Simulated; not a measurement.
LuH2, relaxed from a ThH2-type start to space group Fm-3m (read at 0.02 Å)

The computed numbers are results of PBE, scalar-relativistic (no spin polarisation) in a plane-wave PAW code at 420 eV, Γ-centred 14×14×14 mesh, 0.05 eV Gaussian smearing; PAW files: the program's generated set soft_2.

```xyz
3
Lattice="-1.7746 1.7746 2.5097 1.7746 -1.7746 2.5097 1.7746 1.7746 -2.5097" Properties=species:S:1:pos:R:3 pbc="T T T"
Lu    0.0000    0.0000    0.0000
H     0.0000    1.7746    1.2549
H     1.7746    0.0000    1.2549
```

The start was a prototype's sites filled with these elements; the Crystallography Open Database holds the compound in this structure.

The cell is relaxed to zero pressure at this level.

The cell has space group Fm-3m (read at 0.01 Å). In it the stress is 0.02, 0.02, 0.02, 0.00, 0.00, 0.00 GPa and the largest force component 0.000 eV/Å. Each change below starts from this cell, without further relaxation. Stress is in GPa, positive in compression, in the order xx, yy, zz, yz, xz, xy; energies are counted from the cell above and are free energies with the smearing's entropy, which match forces and stress in a metal.

One atom was moved along a Cartesian axis, and these forces appeared. Which atom, and about how far?
```
atom  Fx (eV/Å)     Fy      Fz
 Lu1     -1.417  0.000   0.000
  H2      0.708  0.000  -0.226
  H3      0.708  0.000   0.226
```

Atom 1 (Lu) is moved by 0.20 Å along x; the energy changes by 137.2 meV per cell.

What happens when atom 3 (H) is moved by 0.20 Å along z?

The energy changes by 83.5 meV per cell, and the force on it along the shift is -0.826 eV/Å (−F/u = 4.13 eV/Å²). Stress: -2.55, 4.35, 0.34, 0.00, 0.00, 0.00.
| atom | Fx (eV/Å) | Fy | Fz |
| --- | --- | --- | --- |
| Lu1 | 0.000 | 0.000 | 0.648 |
| H2 | 0.000 | 0.000 | 0.178 |
| H3 | 0.000 | 0.000 | -0.826 |
In a harmonic crystal the energy would rise by −½F·u = ½ × 4.13 × 0.20² eV = 82.6 meV, which matches.

A single strain component, atoms carried along, gave the stress 0.12, 0.01, 0.08, 0.00, -1.97, 0.00. Which component, and about how large?

An engineering strain of 2 % in xz; the energy changes by 3.9 meV per cell.

What stress follows from an engineering strain of 1 % in xy, atoms carried along?

0.02, 0.02, 0.02, 0.00, 0.00, -0.41 GPa; the energy changes by 0.4 meV per cell.
The change of the stress over the strain gives a clamped-atom stiffness of about 41 GPa for this component.

All atoms and the cell are disturbed at random:
```
CELL_PARAMETERS angstrom
-1.73586 1.81868 2.52988
1.76336 -1.77385 2.51762
1.73041 1.76840 -2.49817
ATOMIC_POSITIONS crystal
Lu 0.99220 0.98543 0.02826
H 0.75339 0.23802 0.45267
H 0.25440 0.77656 0.51907
```
Give the energy change, the stress and the forces.

268.9 meV per cell; stress 7.39, -1.00, 1.48, -2.28, -6.32, -0.29 GPa.
| atom | Fx (eV/Å) | Fy | Fz |
| --- | --- | --- | --- |
| Lu1 | -1.016 | -0.514 | 1.481 |
| H2 | 1.259 | 0.129 | -1.065 |
| H3 | -0.243 | 0.384 | -0.416 |

All atoms and the cell are disturbed at random:
```xyz
3
Lattice="-1.7638 1.8022 2.4959 1.7358 -1.7476 2.4375 1.7889 1.7727 -2.4572" Properties=species:S:1:pos:R:3 pbc="T T T"
Lu   -0.0335    0.4154    0.1321
H    -0.0106    1.6152    1.2278
H     1.8049   -0.2032    1.1162
```
Give the energy change, the stress and the forces.

1651.8 meV per cell; stress -1.35, 24.78, 25.69, 10.60, -0.58, 1.07 GPa.
| atom | Fx (eV/Å) | Fy | Fz |
| --- | --- | --- | --- |
| Lu1 | 0.249 | -5.824 | -2.517 |
| H2 | 0.060 | 4.247 | 3.387 |
| H3 | -0.309 | 1.577 | -0.870 |

Scalar-relativistic only: spin–orbit splittings of the heavy atoms' levels are missing. The cell is a metal with an odd number of electrons, and spin polarisation wasn't tried.

Time and hardware: 7 timed runs behind this (PBE single point; inputs of 3 atoms) took 7.3 to 47 s of wall time each (median 15 s), on 2 threads of Arm Neoverse V1. Launch command: `dft run input.yaml --threads 2 --pin off --max-ram 2662MiB --backend cpu --events-out ev --progress --plain --runs-dir out`. The hosts were shared, so the times are rough. The program was a development build.
